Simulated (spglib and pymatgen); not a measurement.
```yaml
crystal:
  lattice:
    - [-4.17844, 4.17844, 4.17844]
    - [4.17844, -4.17844, 4.17844]
    - [4.17844, 4.17844, -4.17844]
  atoms:
    - { symbol: K, position: [0.01932, 0.50000, 0.00000] }
    - { symbol: K, position: [0.00000, 0.01932, 0.50000] }
    - { symbol: K, position: [0.48068, 0.48068, 0.48068] }
    - { symbol: K, position: [0.50000, 0.00000, 0.01932] }
    - { symbol: Sn, position: [0.00852, 0.00852, 0.00852] }
    - { symbol: Sn, position: [0.50000, 0.00000, 0.49148] }
    - { symbol: Sn, position: [0.49148, 0.50000, 0.00000] }
    - { symbol: Sn, position: [0.00000, 0.49148, 0.50000] }
    - { symbol: O, position: [0.98203, 0.25000, 0.23203] }
    - { symbol: O, position: [0.51797, 0.75000, 0.26797] }
    - { symbol: O, position: [0.23203, 0.98203, 0.25000] }
    - { symbol: O, position: [0.26797, 0.51797, 0.75000] }
    - { symbol: O, position: [0.25000, 0.23203, 0.98203] }
    - { symbol: O, position: [0.75000, 0.26797, 0.51797] }
```

Question: Compute the reciprocal basis b1, b2, b3 (a_i·b_j = 2π δ_ij).

Answer: rows in 1/Å:
```
0.0000  0.7519  0.7519
0.7519  0.0000  0.7519
0.7519  0.7519  0.0000
```

Zone volume 0.8500 Å⁻³.

Question: How many irreducible k-points remain of a Γ-centred 6×6×6 mesh, with time reversal?

Answer: 18 of 216.

Question: Which high-symmetry points and path would a band plot use?

Answer: This is not unique; one that fits is the path of Hinuma et al. (seekpath, lattice type cI1): Γ–H, H–N, N–Γ, Γ–P, P–H, P–N.

```csv
point,k1,k2,k3
Γ,0.0000,0.0000,0.0000
H,0.5000,-0.5000,0.5000
N,0.0000,0.0000,0.5000
P,0.2500,0.2500,0.2500
```

Structure: Materials Project mp-8624, relaxed with DFT. Worked out with spglib and pymatgen to 0.01 Å.
